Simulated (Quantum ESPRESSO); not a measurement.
# Band energies of MgO2H2

```
CELL_PARAMETERS angstrom
      3.14245     0.00000     0.00000
     -1.57123     2.72144     0.00000
      0.00000     0.00000     4.61682
ATOMIC_POSITIONS crystal
  H  0.66667 0.33333 0.56570
  H  0.33333 0.66667 0.43430
  O  0.66667 0.33333 0.77441
  O  0.33333 0.66667 0.22559
  Mg 0.00000 0.00000 0.00000
```

norm-conserving LDA (Quantum ESPRESSO, 84 Ry, no spin-orbit coupling); path ΓMKΓALHA,LM,KH; energies in eV from the valence-band maximum.

```
k (1/Å)  point  band 8  band 9  band 10  band 11  band 12  band 13  band 14  band 15
-------  -----  ------  ------  -------  -------  -------  -------  -------  -------
0.00         Γ   -3.15   -0.73    -0.73     0.00     0.00     4.33     8.13    12.63
0.19             -3.20   -0.91    -0.78    -0.27    -0.01     4.65     8.36    12.62
0.58             -3.56   -2.09    -1.38    -1.07    -0.11     6.29     9.55    11.78
0.96             -4.17   -3.15    -2.08    -1.32    -0.23     7.91     9.75     9.94
1.15         M   -4.35   -3.30    -2.17    -1.35    -0.25     8.34     9.42     9.73
1.38             -4.39   -3.23    -2.13    -1.55    -0.43     8.54     9.51     9.89
1.82         K   -4.82   -2.98    -2.07    -2.07    -1.01     9.53     9.53     9.90
2.20             -4.16   -2.80    -2.23    -1.49    -0.66     8.09    10.15    10.46
2.58             -3.55   -1.80    -1.74    -0.89    -0.22     6.29     9.62    11.90
2.96             -3.19   -0.90    -0.79    -0.26    -0.02     4.64     8.36    12.62
3.15         Γ   -3.15   -0.73    -0.73     0.00     0.00     4.33     8.13    12.63
3.38             -3.46   -0.69    -0.69    -0.04    -0.04     4.69     8.25    12.30
3.83         A   -4.78   -0.55    -0.55    -0.19    -0.19     5.99     8.35    11.93
4.16             -4.83   -0.93    -0.64    -0.59    -0.29     6.42     8.99    12.10
4.49             -5.01   -1.61    -1.33    -0.82    -0.50     7.26    10.05    11.13
4.82             -5.29   -2.03    -1.82    -0.96    -0.66     8.13     9.18    11.51
4.99         L   -5.39   -2.09    -1.88    -0.98    -0.68     8.61     8.64    11.57
5.16             -5.37   -2.11    -1.88    -1.05    -0.77     8.72     8.76    11.56
5.49             -5.29   -2.28    -1.85    -1.29    -1.19     9.33     9.46    10.75
5.66         H   -5.31   -2.34    -1.85    -1.29    -1.29     9.64     9.64    10.26
5.80             -5.27   -2.29    -1.84    -1.27    -1.24     9.13     9.89    10.55
6.10             -5.13   -1.88    -1.73    -1.03    -0.96     8.02    10.36    11.53
6.40             -4.95   -1.39    -1.25    -0.77    -0.56     7.12    10.04    11.37
6.69             -4.82   -0.85    -0.65    -0.49    -0.28     6.35     8.87    12.08
6.99         A   -4.78   -0.55    -0.55    -0.19    -0.19     5.99     8.35    11.93
6.99         L   -5.39   -2.09    -1.88    -0.98    -0.68     8.61     8.64    11.57
7.16             -5.18   -2.36    -1.80    -1.08    -0.58     8.28     9.06    10.99
7.50             -4.51   -3.15    -2.06    -1.32    -0.29     8.26     9.44     9.88
7.67         M   -4.35   -3.30    -2.17    -1.35    -0.25     8.34     9.42     9.73
7.67         K   -4.82   -2.98    -2.07    -2.07    -1.01     9.53     9.53     9.90
8.01             -5.09   -2.76    -1.66    -1.66    -1.34     9.58     9.58    10.08
8.35         H   -5.31   -2.34    -1.85    -1.29    -1.29     9.64     9.64    10.26
```

The LDA gap is direct, 4.33 eV at Γ.

Geometry of the Materials Project entry, not relaxed at this level.

The distance between layers or molecules is the database entry's, not relaxed here. Functionals without dispersion can leave it too large, which widens gaps and weakens the response across layers: the numbers belong to this cell.
